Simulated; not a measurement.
CsH: an elastic constant from a strain scan

These are results of DFT PBE, scalar-relativistic, plane waves, PAW, not measurements. The runs took a 420 eV cutoff, a Γ-centred 6×6×6 mesh and Gaussian smearing (0.05 eV). No spin polarisation. Energies are free energies at this smearing, counted from the undisturbed cell; pressure is positive in compression.

Reference structure (as given, not relaxed at this level; it stands at 0.4 GPa; this CsCl-type form isn't the usual structure):

```
CELL_PARAMETERS angstrom
3.81841 0.00000 0.00000
0.00000 3.81841 0.00000
0.00000 0.00000 3.81841
ATOMIC_POSITIONS crystal
Cs 0.00000 0.00000 0.00000
H 0.50000 0.50000 0.50000
```

The cell is strained by ε times the Voigt pattern (0, 1, 0, 0, 0, 0) (xx, yy, zz, yz, xz, xy; engineering shear) with fractional coordinates fixed. The cell holds 2 atoms in V0 = 55.67 Å³. The stress column is τ = (1/V0) dE/dε, got from the stress tensor σ (compression positive) at each point as −det(1 + εP) σ : P(1 + εP)⁻¹, with P the pattern as a tensor.

```
      ε  ΔE (meV/atom)  τ (GPa)
-0.0400          8.822   -2.269
-0.0300          5.340   -1.740
-0.0200          2.752   -1.249
-0.0100          0.990   -0.789
 0.0000          0.000   -0.359
 0.0100         -0.276    0.047
 0.0200          0.145    0.430
 0.0300          1.206    0.793
 0.0350          1.971    0.967
 0.0400              ?        ?
```

**Question.** Which combination of elastic constants does this scan measure, and how large is it?

**Answer.** For small ε, τ = τ0 + Kε with K = pᵀCp, which for this pattern is C11 in the cubic axes. The parabola through τ at ε = -0.0100, 0 and 0.0100 has slope K = 42 GPa at zero. The energies per cell, E = NΔE, of the same two points give K = 2[E(ε₊)/ε₊ − E(ε₋)/ε₋]/[(ε₊ − ε₋)V0] = 41 GPa, in agreement.

**Question.** Predict the withheld row at ε = 0.0400 from the harmonic law, and compare.

**Answer.** ΔE = V0(τ0 ε + Kε²/2)/N = 3.317 meV/atom and τ = 1.31 GPa. The calculation gives 2.887 meV/atom and 1.14 GPa: the energy lies 13 % below the harmonic value, as bonds soften when stretched.

Cost: 10 of the runs behind this (PBE single point; inputs of 2 atoms) took 0.52 to 0.9 s of wall time each (median 0.81 s), on one thread (processor not recorded). Launch command: `dft run input.yaml --threads 1 --pin off --max-ram 1228MiB --backend cpu --events-out ev --progress --plain --runs-dir out`. The program was a development build.
